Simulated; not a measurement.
TiNF in space group I4_1md (No. 109; Ti on 4a, N on 4a, F on 4a) under volume change, PBEsol in a plane-wave PAW code, shape and atoms relaxed at each volume.

```
V (Å³/atom)  E − E(relaxed) (meV/atom)  P (GPa)  gap on the k-mesh (eV)
-----------  -------------------------  -------  ----------------------
11.146                            44.8    13.84                    1.70
11.513                            19.1     8.69                    1.69
11.881                             4.6     4.09                    1.67
12.248                             0.0    -0.01                    1.65
12.616                             4.3    -3.64                    1.63
12.983                            16.3    -6.80                    1.61
13.351                            35.1    -9.54                    1.59
```

Q: What does a third-order Birch–Murnaghan fit give for V₀, B₀ and B′?

A: V₀ = 12.25 Å³/atom, B₀ = 127 GPa, B′ = 3.1.

Q: How does the gap respond to pressure near equilibrium?

A: dE_g/d ln V ≈ -0.6 eV, so dE_g/dP = −(dE_g/d ln V)/B₀ ≈ 5.1 meV/GPa (for the gap sampled on this mesh).

The first step of the workflow began from a Materials Project structure, measured or hypothetical; the Crystallography Open Database copy checked does not list it. Whether it is the stable phase at ambient conditions was not checked. The cell was relaxed with PBEsol under the symmetry of its start; whether a distortion lowers the energy is not shown. The run is not spin-polarised.

Potentials: the later of the program's two PAW sets.
